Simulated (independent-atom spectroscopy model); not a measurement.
## BaMn₂FeSi₂O₉: ion backscattering

Material: BaMn₂FeSi₂O₉, density 4.265 g/cm³ (from a DFT-relaxed cell). Simulated ion backscattering from a thin film (Rutherford cross sections with L'Ecuyer screening, mean atomic weights, no energy loss or resonances); ideal resolution, and atoms about as light as the ion give no peak.

Conditions: 2 MeV ⁷Li ions, scattering angle 120°.

```csv
energy (keV),assignment,relative intensity,kinematic factor,cross section (b/sr)
481,O,14.6,0.2407,0.259
928,Si,11.8,0.4641,0.941
1360,Mn,39.7,0.6801,3.16
1369,Fe,21.5,0.6844,3.42
1716,Ba,100.0,0.8578,15.9
```

Question: How do the shares of the listed intensity compare with the atomic fractions?

Answer: Ba: 53.3 % of the intensity, 6.7 % of the atoms; Mn: 21.1 % of the intensity, 13.3 % of the atoms; Fe: 11.4 % of the intensity, 6.7 % of the atoms; O: 7.8 % of the intensity, 60.0 % of the atoms; Si: 6.3 % of the intensity, 13.3 % of the atoms. The Rutherford cross section grows roughly as Z².
